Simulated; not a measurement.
# Data sheet: HfSiO₄ (DFT)

HfSiO$_{4}$:
```xyz
12
Lattice="-3.3233 3.3233 3.0074 3.3233 -3.3233 3.0074 3.3233 3.3233 -3.0074" Properties=species:S:1:pos:R:3 pbc="T T T"
Hf     0.0000     0.0000     0.0000
Hf     0.0000     3.3233     1.5037
Si     3.3233     0.0000     1.5037
Si     0.0000     0.0000     3.0074
O      3.3233     2.0991    -1.0892
O      4.5474     0.0000     0.4145
O      0.0000     1.2242     1.9182
O      2.0991     0.0000     0.4145
O      3.3233     1.2242     2.5929
O      1.2242     0.0000     4.0966
O      3.3233    -1.2242     2.5929
O      2.0991     3.3233     1.0892
```

Space group I4_1/amd (No. 141); conventional cell a = b = 6.6465 Å, c = 6.0147 Å, α = β = γ = 90.00°.

Method: DFT-PBE with PAW potentials. Structure relaxed to zero pressure with the same functional. Other levels are named where they apply.

Cell and energy:

- Volume per atom = 11.07 Å³
- Density = 6.76 g/cm³
- Formation energy from the elements (no fitted shifts) = -3.12 eV/atom

Electronic structure:

* **Band gap**: 5.31 eV (indirect)
* **Valence-band maximum**: on the Γ–Z line, 14 % of the way from Γ
* **Conduction-band minimum**: off the standard path, at k = (0.229, 0.229, 0.208) in fractions of the reciprocal vectors
* **Smallest direct gap on the standard path**: 5.64 eV
* **Electron effective mass**: 1.3, 6.8, 21 mₑ (principal values)
* **Electron effective mass with spin–orbit coupling**: 1.5, 7.7, 28 mₑ (principal values)
* **Hole effective mass**: 1.7, 1.7, 9.5 mₑ (principal values)
* **Hole effective mass with spin–orbit coupling**: 1.7, 1.7, 9.5 mₑ (principal values)
* **Gap with spin–orbit coupling**: 5.30 eV

Mechanics:

- Bulk modulus (Birch–Murnaghan fit): 207 GPa
- Pressure derivative B′: 5.2

The cell was relaxed with PBE under the symmetry of its start. No spin polarisation was allowed. The references are the lowest solids computed at this level, not always the standard phases (solids in place of the gases). Scalar-relativistic: spin–orbit coupling is off unless named, which matters more the heavier the elements.

Potentials: the earlier of the program's two PAW sets.
